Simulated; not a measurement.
Consider the following.

MgF2:
```xyz
6
Lattice="4.6421 0.0000 0.0000 0.0000 4.6421 0.0000 0.0000 0.0000 3.0560" Properties=species:S:1:pos:R:3 pbc="T T T"
Mg     2.3210     2.3210     1.5280
Mg     0.0000     0.0000     0.0000
F      3.2336     3.2336     0.0000
F      1.4085     1.4085     0.0000
F      3.7295     0.9125     1.5280
F      0.9125     3.7295     1.5280
```

This is the HSE06-relaxed structure.

All from HSE06 in a plane-wave PAW code, unless another level is named. Predict the band gap.

9.39 eV (direct).

Next, the valence-band maximum?

at Γ.

Space group P4_2/mnm (rutile). Symmetry was held in the HSE06 relaxation. The hybrid was solved on a coarse mesh, the path and, where they were found, the r²SCAN edge points; its band edges are the extreme levels among these.

Potentials: the earlier of the program's two PAW sets. The files were generated under PBE; for other functionals the program regenerates the frozen cores, and for LDA and PBEsol the local potential too.
